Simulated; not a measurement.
Cr3NiP4:
```
Cr3NiP4
1.0
    5.31631     0.00000     0.00000
    0.00000     3.09161     0.00000
   -0.01708     0.00000     5.99412
Cr Ni P
3 1 4
Direct
  0.00815   0.00000   0.19525
  0.49425   0.50000   0.71029
  0.99513   0.50000   0.79708
  0.50587   0.00000   0.30274
  0.69784   0.00000   0.93356
  0.18667   0.00000   0.55970
  0.30476   0.50000   0.07059
  0.80732   0.50000   0.43081
```
The run started spin-polarised and ended ferrimagnetic, with the first Cr antiparallel to the other two and a net moment of 2.18 μB per cell.

Relaxed with r²SCAN. Special points in fractions of this cell's reciprocal vectors: Γ (0.000, 0.000, 0.000); Z (0.000, 0.500, 0.000); D (0.000, 0.500, 0.500); B (0.000, 0.000, 0.500); A (-0.500, 0.000, 0.500); E (-0.500, 0.500, 0.500); C2 (-0.500, 0.500, 0.000); Y2 (-0.500, 0.000, 0.000).

Q: List the band energies nearest the Fermi level at these points for DFT-r²SCAN with PAW potentials.

A: In eV from the Fermi level; about four levels below and three above (degenerate sets whole), none deeper than 8.9 eV; points with the same levels are listed once.

| k | below | above |
|---|---|---|
| Γ ↑ | -0.90 -0.68 -0.47 -0.26 | 0.76 1.07 1.84 |
| Z ↑ | -1.45 -1.34 -1.15 -0.50 | 0.24 0.67 1.07 |
| D ↑ | -1.55 -1.18 -1.03 -0.83 | 0.46 0.57 1.35 |
| B ↑ | -1.07 -0.74 -0.35 -0.05 | 1.09 1.36 1.74 |
| A ↑ | -1.37 -1.16 -0.58 -0.26 | 0.16 0.76 1.42 |
| E ↑ | -1.16 -0.93 -0.53 -0.31 | 0.39 0.56 1.55 |
| C2 ↑ | -0.94 -0.90 -0.49 -0.15 | 0.25 0.65 0.82 |
| Y2 ↑ | -1.32 -0.82 -0.39 -0.14 | 0.61 0.63 1.34 |
| Γ ↓ | -1.12 -0.95 -0.68 -0.22 | 0.41 0.75 0.83 |
| Z ↓ | -1.66 -1.58 -1.09 -1.02 | 0.85 0.96 1.10 |
| D ↓ | -1.74 -1.54 -0.63 -0.49 | 0.50 0.60 0.96 |
| B ↓ | -1.22 -0.51 -0.41 -0.33 | 0.98 1.32 1.38 |
| A ↓ | -1.56 -1.01 -0.92 -0.08 | 0.12 0.61 1.03 |
| E ↓ | -1.73 -1.67 -1.06 -0.52 | 0.10 0.22 0.51 |
| C2 ↓ | -1.74 -1.62 -1.43 -0.32 | 0.12 0.51 0.82 |
| Y2 ↓ | -1.32 -0.74 -0.60 -0.04 | 0.21 0.84 1.26 |

Space group Pm. The workflow started from a Materials Project entry (that database holds measured and hypothetical structures alike); the Crystallography Open Database copy checked does not list it. With Cr and Ni taken as one species the cell has the higher symmetry Pnma, so it may be an ordered model of a mixed-site phase. Its standing as an ambient phase is unchecked. Pm symmetry was held in the r²SCAN relaxation; whether a distortion lowers the energy is not shown. The final state is ferrimagnetic, chosen from 2 collinear starts compared on coarse meshes (ties went to the first, and starts can fall back to one state), not a proven ground state. Other orbital occupations within this spin state were not tried. For itinerant 3d metals, meta-GGAs of the SCAN family and hybrids are commonly reported to give too large moments. Point labels follow the cell and Pm symmetry of the run.

Potentials: the later of the program's two PAW sets.
